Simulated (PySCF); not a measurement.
## C4H6BFO (SMILES O=C1CCCB1F): values from several kinds of calculation

```json
[
 {"quantity": "dipole moment", "value": "3.51 D", "level": "PBE/def2-TZVP, PySCF", "conditions": "[1]"},
 {"quantity": "dipole moment", "value": "3.75 D", "level": "ωB97X/def2-TZVP, PySCF", "conditions": "[1]"},
 {"quantity": "highest occupied level", "value": "-5.22 eV", "level": "PBE/def2-TZVP, PySCF", "conditions": "[1]"},
 {"quantity": "highest occupied level", "value": "-9.16 eV", "level": "ωB97X/def2-TZVP, PySCF", "conditions": "[1]"},
 {"quantity": "mean static polarisability", "value": "61.1 bohr³", "level": "PBE/def2-TZVP, PySCF", "conditions": "[1]"},
 {"quantity": "mean static polarisability", "value": "57.8 bohr³", "level": "ωB97X/def2-TZVP, PySCF", "conditions": "[1]"},
 {"quantity": "orbital gap", "value": "1.86 eV", "level": "PBE/def2-TZVP, PySCF", "conditions": "[1]"},
 {"quantity": "orbital gap", "value": "9.11 eV", "level": "ωB97X/def2-TZVP, PySCF", "conditions": "[1]"}
]
```

[1] gas phase, geometry B3LYP-D3(BJ)/def2-SVP.

Each value carries the errors of the level beside it; levels differ from row to row.
